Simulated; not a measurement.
Ta2O5 in space group Pccm (No. 49; Pearson symbol oP14) under volume change, r²SCAN (plane waves, PAW), shape and atoms relaxed at each volume.

| V (Å³/atom) | E − E(relaxed) (meV/atom) | P (GPa) | gap on the k-mesh (eV) |
|---|---|---|---|
| 11.868 | 83.9 | 24.98 | 0.77 |
| 12.260 | 35.1 | 15.23 | 0.71 |
| 12.651 | 8.3 | 6.98 | 0.67 |
| 13.042 | 0.0 | 0.00 | 0.64 |
| 13.433 | 7.4 | -5.90 | 0.62 |
| 13.825 | 28.0 | -10.84 | 0.62 |
| 14.216 | 59.7 | -14.98 | 0.64 |

What does a third-order Birch–Murnaghan fit give for V₀, B₀ and B′?

V₀ = 13.04 Å³/atom, B₀ = 213 GPa, B′ = 4.6.

The workflow started from an entry of the Crystallography Open Database (COD), which files the formula under space group No. 49. The relaxed cell keeps this group but lies very close to the higher symmetry Pmmm (No. 47), which it reaches at the two largest volumes. Whether it is the stable phase at ambient conditions was not checked. The cell was relaxed with r²SCAN under the symmetry of its start; whether a distortion lowers the energy is not shown. The run is not spin-polarised. Scalar-relativistic: spin–orbit coupling is off unless named, which matters more the heavier the elements.

Potentials: the later of the program's two PAW sets.
